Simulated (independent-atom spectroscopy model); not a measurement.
Calculated thin-foil intensities (RBEB ionisation, xraylib yields and rates) for an ideal detector. Only a fixed set of main lines is modelled (Kα, Kβ; from Sc Lℓ, Lη, Lα, Lβ1-4,6,15, Lγ1-3; from Gd Mα and Mβ, which are rough), and Siegbahn partners within 80 eV are merged at their weighted mean. Lines under 0.5 % are left out. Conditions: 60 keV beam, spectrum up to 10 keV.

Question: Which composition gives this spectrum?

| energy (keV) | relative intensity |
| --- | --- |
| 1.185 | 37.7 |
| 1.217 | 15.0 |
| 2.121 | 100.0 |
| 2.203 | 53.4 |
| 2.905 | 2.3 |
| 3.112 | 0.71 |
| 3.286 | 62.4 |
| 3.487 | 24.3 |
| 3.559 | 6.2 |
| 3.714 | 6.9 |
| 3.922 | 2.7 |
| 4.160 | 1.2 |
| 5.362 | 2.1 |
| 6.050 | 0.61 |
| 6.054 | 51.2 |
| 6.687 | 4.3 |
| 6.713 | 22.4 |
| 6.832 | 6.1 |
| 7.102 | 8.7 |
| 7.790 | 3.9 |
| 8.098 | 2.5 |
| 8.494 | 2.4 |
| 9.628 | 4.8 |
| 9.713 | 42.5 |

In this model the signal per atom, relative to the largest, is 0.512 for the peak at 6.054, 1.00 for the peak at 2.121, 0.624 for the peak at 3.286.

A. Gd₂In₃Au
B. GdInAu
C. Gd₂In₂Au
D. Gd₂In₃Au₃

Answer: B. Assignments: 1.185 Gd Mα1,2, 1.217 Gd Mβ, 2.121 Au Mα1,2, 2.203 Au Mβ, 2.905 In Lℓ, 3.112 In Lη, 3.286 In Lα1,2, 3.487 In Lβ1, 3.559 In Lβ3,4, 3.714 In Lβ2,15, 3.922 In Lγ1, 4.160 In Lγ2,3, 5.362 Gd Lℓ, 6.050 Gd Lη, 6.054 Gd Lα1,2, 6.687 Gd Lβ4, 6.713 Gd Lβ1, 6.832 Gd Lβ3, 7.102 Gd Lβ2,15, 7.790 Gd Lγ1, 8.098 Gd Lγ2,3, 8.494 Au Lℓ, 9.628 Au Lα2, 9.713 Au Lα1. Intensity over signal per atom gives Gd 51.2/0.512 ≈ 100, Au 100.0/1.00 ≈ 100, In 62.4/0.624 ≈ 100, in the ratio 1 : 1 : 1.
